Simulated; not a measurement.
ZrTa (L1₀ or tetragonal B2, P4/mmm) at seven volumes, the unnamed program at the PBEsol level (PAW), shape and atoms relaxed at each. One row is withheld.

```tsv
V (Å³/atom)	P (GPa)
17.938	15.65
18.529	9.66
19.121	4.47
19.712	0.00
20.303	-3.83
20.895	?
21.486	-10.01
```

Problem. Fit the shown pressures and predict the withheld one.

Solution. P = (3/2)B₀(x^(7/2) − x^(5/2))[1 + (3/4)(B′ − 4)(x − 1)] with x = (V₀/V)^(2/3). Least squares on the six rows gives V₀ = 19.714 Å³/atom, B₀ = 138 GPa, B′ = 3.93. At V = 20.895, x = 0.9620 and P = -7.16 GPa. The run itself gave -7.11 GPa.

The start of the workflow was typed in or built on a structure type; neither database checked (COD, Materials Project) lists it. Its standing as an ambient phase is unchecked. The cell was relaxed with PBEsol under the symmetry of its start. At this level the phase is mechanically unstable. The run is not spin-polarised. Its formation energy is positive at this level, so the cell may be metastable or incomplete. Scalar-relativistic: spin–orbit coupling is off unless named, which matters more the heavier the elements.

Potentials: the earlier of the program's two PAW sets. The files were generated under PBE; for other functionals the program regenerates the frozen cores, and for LDA and PBEsol the local potential too.
